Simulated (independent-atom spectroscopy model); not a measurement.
X-ray reflectivity of WSe₂ / VO₂ / CeO₂ / MgF₂ / Si

Calculated: specular X-ray reflectivity by Parratt recursion with Névot-Croce roughness and Henke factors; no beam divergence or background; θ is the grazing angle of incidence, not 2θ. Photon energy 10000 eV; layers from the top.

```
layer  density (g/cm³)  thickness (nm)  roughness of its top (nm)
 WSe₂             9.08              30                       0.56
  VO₂             4.05            29.7                       0.35
 CeO₂             6.71            53.3                       0.86
 MgF₂             2.76            1.74                       0.58
   Si             2.33       substrate                       0.58
```

| θ (°) | log₁₀ R |
| --- | --- |
| 0.06 | -0.01 |
| 0.07 | -0.01 |
| 0.08 | -0.01 |
| 0.09 | -0.01 |
| 0.1 | -0.01 |
| 0.11 | -0.02 |
| 0.12 | -0.02 |
| 0.13 | -0.02 |
| 0.14 | -0.02 |
| 0.15 | -0.02 |
| 0.16 | -0.02 |
| 0.17 | -0.03 |
| 0.18 | -0.03 |
| 0.19 | -0.03 |
| 0.2 | -0.03 |
| 0.21 | -0.04 |
| 0.22 | -0.04 |
| 0.23 | -0.04 |
| 0.24 | -0.05 |
| 0.25 | -0.06 |
| 0.26 | -0.06 |
| 0.27 | -0.07 |
| 0.28 | -0.09 |
| 0.29 | -0.11 |
| 0.3 | -0.16 |
| 0.31 | -0.28 |
| 0.32 | -0.63 |
| 0.33 | -0.83 |
| 0.34 | -0.84 |
| 0.35 | -0.79 |
| 0.36 | -0.77 |
| 0.37 | -1.00 |
| 0.38 | -1.59 |
| 0.39 | -1.77 |
| 0.4 | -1.32 |
| 0.41 | -1.21 |
| 0.42 | -1.38 |
| 0.43 | -1.35 |
| 0.44 | -1.50 |
| 0.45 | -1.56 |
| 0.46 | -1.81 |
| 0.47 | -2.69 |
| 0.48 | -2.03 |
| 0.49 | -1.85 |
| 0.5 | -1.61 |
| 0.51 | -1.65 |
| 0.52 | -1.96 |
| 0.53 | -1.91 |
| 0.54 | -2.04 |
| 0.55 | -2.31 |

The reflectivity stays below one half from 0.32° on. Away from its ends the grid shows 5 minima deeper than 0.02 in log₁₀ R, and log₁₀ R is -2.3 at 0.55°. Above the critical angle this step would barely resolve the fastest fringes.
